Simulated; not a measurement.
SiO2:
```
SiO2
1.0
   -4.46976     4.46976     2.61603
    4.46976    -4.46976     2.61603
    4.46976     4.46976    -2.61603
Si O
4 8
Direct
  0.17696   0.17696   0.35392
  0.82304   0.82304   0.64608
  0.17696   0.82304   0.00000
  0.82304   0.17696   0.00000
  0.50000   0.50000   0.50000
  0.50000   0.00000   0.00000
  0.00000   0.00000   0.50000
  0.00000   0.50000   0.00000
  0.00000   0.20885   0.20885
  0.00000   0.79115   0.79115
  0.20885   0.00000   0.20885
  0.79115   0.00000   0.79115
```

Relaxed with r²SCAN. Independent-particle spectrum: no excitons, no local fields, no scissors shift; 0.1 eV broadening; ε₁ of the summed bands alone.

Q: Tabulate the dielectric function from plane-wave PAW r²SCAN.

A: 

```csv
E (eV),ε₁ xx,ε₂ xx,ε₁ zz,ε₂ zz
0.0,1.88,0.00,1.88,0.00
0.3,1.88,0.00,1.88,0.00
0.6,1.88,0.00,1.88,0.00
0.9,1.88,0.00,1.88,0.00
1.2,1.88,0.00,1.88,0.00
1.5,1.89,0.00,1.89,0.00
1.8,1.89,0.00,1.89,0.00
2.1,1.90,0.00,1.90,0.00
2.4,1.91,0.00,1.91,0.00
2.7,1.92,0.00,1.92,0.00
3.0,1.92,0.00,1.93,0.00
3.3,1.94,0.00,1.94,0.00
3.6,1.95,0.00,1.95,0.00
3.9,1.96,0.00,1.96,0.00
4.2,1.98,0.00,1.98,0.00
4.5,2.00,0.00,2.00,0.00
4.8,2.02,0.00,2.02,0.00
5.1,2.04,0.00,2.04,0.00
5.4,2.07,0.00,2.07,0.00
5.7,2.10,0.00,2.10,0.00
6.0,2.13,0.00,2.14,0.00
6.3,2.17,0.00,2.18,0.00
6.6,2.22,0.00,2.23,0.00
6.9,2.28,0.00,2.29,0.01
7.2,2.35,0.01,2.35,0.01
7.5,2.44,0.01,2.44,0.01
7.8,2.55,0.02,2.56,0.02
8.1,2.77,0.07,2.76,0.07
8.4,2.86,0.34,2.90,0.31
8.7,2.87,0.49,2.92,0.46
9.0,2.85,0.62,2.95,0.59
9.3,2.88,0.65,3.11,0.63
9.6,3.03,0.71,3.40,1.01
9.9,3.41,1.07,3.41,1.77
10.2,3.19,1.78,2.50,2.04
10.5,2.80,1.82,2.19,1.69
10.8,2.81,2.15,2.09,1.99
11.1,2.03,2.59,1.71,1.55
11.4,1.41,2.07,1.98,1.44
11.7,1.63,1.76,1.99,1.67
12.0,1.26,1.72,2.25,1.62
```

With all bands, ε∞ without local fields is 2.01 (xx = yy), 2.02 (zz). DFPT, with local fields, gives 1.97 (xx = yy), 1.97 (zz).

Space group I4/mmm. The first step of the workflow began from a Materials Project structure, measured or hypothetical; the Crystallography Open Database copy checked does not list it. It is not the phase usual at ambient conditions (space group No. 92, 152, 154). The r²SCAN relaxation kept the symmetry of its start. At this level the phase is dynamically unstable (imaginary phonons).

Potentials: the earlier of the program's two PAW sets. The files were generated under PBE; for other functionals the program regenerates the frozen cores, and for LDA and PBEsol the local potential too.
